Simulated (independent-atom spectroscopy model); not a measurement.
**X-ray reflectivity of Cr / CaF₂ / NbN / MgO**

Calculated: specular X-ray reflectivity by Parratt recursion with Névot-Croce roughness and Henke factors; no beam divergence or background; θ is the grazing angle of incidence, not 2θ. Photon energy 10000 eV; layers from the top.

```tsv
layer	density (g/cm³)	thickness (nm)	roughness of its top (nm)
Cr	6.35	4.17	0.5
CaF₂	2.97	3.67	0.9
NbN	7.28	3.71	0.28
MgO	3.58	substrate	0.59
```

(θ (°), log₁₀ R): (0.100, -0.02), (0.150, -0.04), (0.200, -0.07), (0.250, -0.31), (0.300, -0.96), (0.350, -2.19), (0.400, -1.43), (0.450, -1.24), (0.500, -1.30), (0.550, -1.51), (0.600, -1.89), (0.650, -2.51), (0.700, -3.93), (0.750, -3.54), (0.800, -3.08), (0.850, -3.06), (0.900, -3.23), (0.950, -3.47), (1.000, -3.64), (1.050, -3.76), (1.100, -4.01), (1.150, -4.59), (1.200, -5.10), (1.250, -4.27), (1.300, -3.91), (1.350, -3.80), (1.400, -3.84), (1.450, -4.03), (1.500, -4.38), (1.550, -5.01), (1.600, -5.73), (1.650, -5.13), (1.700, -4.83), (1.750, -4.75), (1.800, -4.79), (1.850, -4.92), (1.900, -5.12), (1.950, -5.43), (2.000, -5.89), (2.050, -6.42), (2.100, -6.08), (2.150, -5.69), (2.200, -5.50), (2.250, -5.45), (2.300, -5.50), (2.350, -5.65), (2.400, -5.88), (2.450, -6.17), (2.500, -6.35), (2.550, -6.31)

The reflectivity stays below one half from 0.25° on. Away from its ends the grid shows 6 minima deeper than 0.02 in log₁₀ R, and log₁₀ R is -6.3 at 2.55°.
